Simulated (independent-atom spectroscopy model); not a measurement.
**Nd₂MgNi₂: X-ray fluorescence**

Material: Nd₂MgNi₂, density 6.609 g/cm³ (from a DFT-relaxed cell). Calculated with the Sherman equation for a thick sample under monochromatic light: primary fluorescence only, ideal detector. Only a fixed set of main lines is modelled (Kα, Kβ; from Sc Lℓ, Lη, Lα, Lβ1-4,6,15, Lγ1-3; from Gd Mα and Mβ, which are rough), and Siegbahn partners within 80 eV are merged at their weighted mean. Lines under 1 keV or 0.3 % are left out.

Conditions: 8.048 keV photons, incidence 45°, take-off 45° from the surface.

```
energy (keV)  assignment  relative intensity  depth (μm)
       4.633       Nd Lℓ                 3.4         1.8
       5.146       Nd Lη                 1.5         2.0
       5.228    Nd Lα1,2               100.0         2.1
       5.722      Nd Lβ1                60.0         2.3
       5.723      Nd Lβ4                 6.5         2.3
       5.829      Nd Lβ3                 9.9         2.3
       5.893      Nd Lβ6                 1.0         2.3
       6.090   Nd Lβ2,15                19.3         2.4
       6.604      Nd Lγ1                 8.1         1.8
       6.894    Nd Lγ2,3                 2.8         1.6
```

The depth is the 1/e sampling depth of each line in this geometry.

No peak is listed for Mg, Ni: its lines are not excited, lie outside the range or fall under the cut.
